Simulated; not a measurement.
Input file for the program:

Input:
```yaml
crystal:
  lattice:
    - [4.0100241531, 0.0, 0.0]
    - [0.0, 4.0100241531, 0.0]
    - [0.0, 0.0, 8.6247062898]
  atoms:
    - { symbol: Zr, position: [0.5, 0.0, 0.2644887801] }
    - { symbol: Zr, position: [0.0, 0.5, 0.7355112199] }
    - { symbol: Sn, position: [0.0, 0.0, 0.0] }
    - { symbol: Sn, position: [0.5, 0.5, 0.0] }
    - { symbol: Te, position: [0.5, 0.0, 0.6183969685] }
    - { symbol: Te, position: [0.0, 0.5, 0.3816030315] }
kpoints:
  mp_grid: { grid: [10, 10, 5] }
  band_path:
    path:
      - [[0.0, 0.0, 0.0], [0.0, 0.5, 0.0], [0.5, 0.5, 0.0], [0.0, 0.0, 0.0], [0.0, 0.0, 0.5], [0.0, 0.5, 0.5], [0.5, 0.5, 0.5], [0.0, 0.0, 0.5]]  # Γ-X-M-Γ-Z-R-A-Z
      - [[0.0, 0.5, 0.0], [0.0, 0.5, 0.5]]  # X-R
      - [[0.5, 0.5, 0.0], [0.5, 0.5, 0.5]]  # M-A
    npoints: 12
basis: { xc_grid: 2 }
hamiltonian:
  xc: lda
  pseudopotentials: { kind: paw }
scf:
  n_extra_bands: 12
  convergence: { dr2_threshold: 0.0000000001 }
  occupations: { method: gaussian, width: 0.05 }
checkpoint: { write: metal.run }
output:
  forces: true
  stress: true
  eigenvalues: true
  cutoff_correction: 700 eV
  dos:
    e_range: [-15.0, 12.0]
    de: 0.05
    nscf_kmesh: { grid: [16, 16, 8] }
    projected: { site_lists: { cell: [Sn, Te, Zr] } }
```

Output (shortened):

```
Pseudopotential: Zr, paw, valence charge 12
Pseudopotential: Sn, paw, valence charge 14
Pseudopotential: Te, paw, valence charge 16
Functional definition: SPW92
Crystal: 6 atoms, lattice volume = 138.688 Å³
Basis set: ecut = 420 eV, 2725 PW (Γ), exchange–correlation on 54×54×120 points (8 copies of the dense FFT grid, shifted against one another)
Bands: 54, of which v1, the nominal top of the filled ones, is band 42 counted from 1 (41 counted from 0)
Symmetry: 16 space group operations
Space group: P4/nmm (ITA 129), of the structure as read, at distance tolerance 5.2e-5 Å
k-points: 63 of 500
SCF iter   1: F=—  HF=-33573.104781 eV  |F-HF|=—  |Δ(HF+E_count)|=         —  Δρ=6.85e-3  dr2=3.40e-2  ethr=1.77e-3  ⟨swp⟩=6.7  Hψ=14919  notcnv=0  defer=17
preconditioner: auto → Kerker (q_TF=auto, 2.510 Å⁻¹)
SCF iter   2: F=—  HF=-33573.095955 eV  |F-HF|=—  |Δ(HF+E_count)|=   8.83e-3  Δρ=3.49e-3  dr2=1.04e-2  ethr=4.05e-5  ⟨swp⟩=2.0  Hψ=5217  notcnv=0  defer=136
SCF iter   3: F=—  HF=-33573.094194 eV  |F-HF|=—  |Δ(HF+E_count)|=   1.76e-3  Δρ=7.41e-4  dr2=1.17e-3  ethr=1.24e-5  ⟨swp⟩=2.5  Hψ=5655  notcnv=0  defer=136
SCF iter   4: F=—  HF=-33573.094005 eV  |F-HF|=—  |Δ(HF+E_count)|=   1.89e-4  Δρ=1.42e-4  dr2=8.49e-5  ethr=1.39e-6  ⟨swp⟩=2.0  Hψ=3679  notcnv=0  defer=136
SCF iter   5: F=—  HF=-33573.093986 eV  |F-HF|=—  |Δ(HF+E_count)|=   1.95e-5  Δρ=4.98e-5  dr2=1.80e-5  ethr=1.01e-7  ⟨swp⟩=2.9  Hψ=5678  notcnv=0  defer=136
SCF iter   6: F=—  HF=-33573.093986 eV  |F-HF|=—  |Δ(HF+E_count)|=   1.70e-7  Δρ=1.94e-5  dr2=2.69e-6  ethr=2.15e-8  ⟨swp⟩=2.0  Hψ=3540  notcnv=0  defer=136
SCF iter   7: F=—  HF=-33573.093986 eV  |F-HF|=—  |Δ(HF+E_count)|=   1.88e-7  Δρ=5.96e-6  dr2=2.27e-7  ethr=3.20e-9  ⟨swp⟩=2.0  Hψ=3680  notcnv=0  defer=136
SCF iter   8: F=—  HF=-33573.093986 eV  |F-HF|=—  |Δ(HF+E_count)|=   3.81e-8  Δρ=1.59e-6  dr2=4.81e-9  ethr=2.70e-10  ⟨swp⟩=2.0  Hψ=3802  notcnv=0  defer=136
SCF iter  10: F=-33573.093986 eV  HF=-33573.093986 eV  |F-HF|=7.28e-12  |Δ(HF+E_count)|=  6.55e-11  Δρ=8.45e-8  dr2=1.24e-11  ethr=1.00e-12  ⟨swp⟩=10.4  Hψ=14951  notcnv=0
SCF 1 converged in 10 iterations: F = -33573.093986 eV  dr2 = 1.24e-11
NSCF: frozen V_eff on 111 k-points
NSCF: frozen V_eff on 225 k-points
SCF converged after 10 iterations
Free energy (F): -33573.093986 eV
Harris-Foulkes:  -33573.093986 eV  (|F-HF|=7.28e-12)
Internal energy: -33573.091988 eV  (E = F + TS)
E sigma→0 (E₀):  -33573.092987 eV
Entropy (-TS):   -0.001998 eV (-0.333 meV/atom)
Estimated correction to a cutoff of 700 eV: -0.006966 eV
Fermi energy:    14.134533 eV
--- Per-component energies (eV) ---
  E_band       = -660.381034
  E_kinetic    = 1417.340790
  E_local      = -4625.838540  (includes V_loc(G=0)·N_el)
  E_nonlocal   = -494.954195
  E_hartree    = 2745.498856
  E_xc         = -1332.171958
  E_vxc        = -795.769068  (∫ρ·V_xc dr)
  E_paw        = -22714.188157  (= ΣΔE_a)
  E_vpaw       = -1652.157520  (= ΣTr[D̂ρ^β])
  E_aug_tail   = -0.000314  (compensation charges beyond the density's cutoff)
  E_ewald      = -8571.726392
  E_core_change = 2.947921  (= ΣΔE_core)
  E_smearing   = -0.001998  (= −TS)
  E_closure    = 0.000000  (closes the sum)
  Σ components = -33573.093986   (vs F -33573.093986, Δ=0.00e0)
  [band-id]    e_kinetic+e_local+e_nonlocal+2·e_hartree+e_vxc+e_vpaw+e_augmentation_tail = -660.381133   (vs E_band -660.381034, Δ=-9.83e-5)
--- Forces (eV/Å), atoms counted from 1 ---
  atom   1  Zr     0.00000000     0.00000000    -0.00044373
  atom   2  Zr     0.00000000     0.00000000     0.00044373
  atom   3  Sn     0.00000000     0.00000000     0.00000000
  atom   4  Sn     0.00000000     0.00000000     0.00000000
  atom   5  Te     0.00000000     0.00000000    -0.00025656
  atom   6  Te     0.00000000     0.00000000     0.00025656
  max |Σ_I F_I| component: 5.20e-18 eV/Å
--- Stress (GPa, compression-positive) ---
        0.003309       0.000000       0.000000
        0.000000       0.003309       0.000000
        0.000000       0.000000      -0.000386
  P = ⅓ Tr σ = 0.0021 GPa (0.021 kbar)
--- Band table (eV; the first three rows and the last of 63) ---
  k-point 0: bands = ["-35.3986", "-35.3983", "-23.1435", "-23.1308", "-23.1283", "-23.1211", "-23.1188", "-23.1188", "-23.1155", "-23.1067", "-23.1061", "-23.1061", "-13.4999", "-13.4999", "-13.4993", "-13.4993", "-13.4718", "-13.4496", "-7.8949", "-7.6416", …
  k-point 1: bands = ["-35.3986", "-35.3983", "-23.1435", "-23.1308", "-23.1283", "-23.1211", "-23.1188", "-23.1188", "-23.1154", "-23.1067", "-23.1060", "-23.1060", "-13.5009", "-13.5009", "-13.4982", "-13.4982", "-13.4705", "-13.4509", "-7.8949", "-7.6416", …
  k-point 2: bands = ["-35.3985", "-35.3984", "-23.1435", "-23.1308", "-23.1283", "-23.1211", "-23.1188", "-23.1188", "-23.1154", "-23.1067", "-23.1060", "-23.1060", "-13.5017", "-13.5017", "-13.4975", "-13.4975", "-13.4679", "-13.4535", "-7.8949", "-7.6416", …
  k-point 62: bands = ["-35.3932", "-35.3932", "-23.1388", "-23.1388", "-23.1215", "-23.1215", "-23.1182", "-23.1182", "-23.1085", "-23.1085", "-23.1056", "-23.1056", "-13.5567", "-13.5567", "-13.5544", "-13.5544", "-13.4462", "-13.4462", "-7.6401", …
```

Cost: very roughly 80 core-seconds on shared cores.

The first step of the workflow began from a Materials Project structure, measured or hypothetical; the Crystallography Open Database copy checked does not list it. Its standing as an ambient phase is unchecked. Symmetry was held in the LDA relaxation; of distortions, only those at the zone centre were tested. The run is not spin-polarised. Scalar-relativistic: spin–orbit coupling is off unless named, which matters more the heavier the elements.

Potentials: the later of the program's two PAW sets.

The program is a plane-wave DFT code.
